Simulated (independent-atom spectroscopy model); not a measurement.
Calculated: angle-resolved photoelectron peak ratio of a uniform film on a substrate, with effective attenuation lengths from TPP-2M inelastic mean free paths (nominal band gaps) corrected for elastic scattering by the single-scattering albedo, Dirac-Hartree-Slater cross sections, magic-angle geometry in the dipole approximation. Angles are from the surface normal. Film ZnSe (5.06 g/cm³) on Si (2.33 g/cm³), photon energy 1486.7 eV, peaks Zn 2p3/2 (film) and Si 2s (substrate).

Attenuation lengths: 0.892 nm for the film peak in the film, 2.09 nm for the substrate peak in the film and 2.75 nm in the substrate.

Task: The model is R = R∞·[1 − exp(−d/(L_f cos θ))]/exp(−d/(L_s cos θ)), with L_f and L_s the lengths of the film and substrate peaks in the film, and R∞ = 2.714 the ratio of the two bulk signals. How thick is the film?

```csv
emission angle (°),film/substrate ratio
0,5.20
10,5.30
20,5.59
30,6.16
40,7.18
45,7.98
50,9.10
55,10.8
```

Result: d = 1.7 nm. At normal emission 1 − exp(−d/L_f) = 0.851 and exp(−d/L_s) = 0.444, which gives R ≈ 5.20.
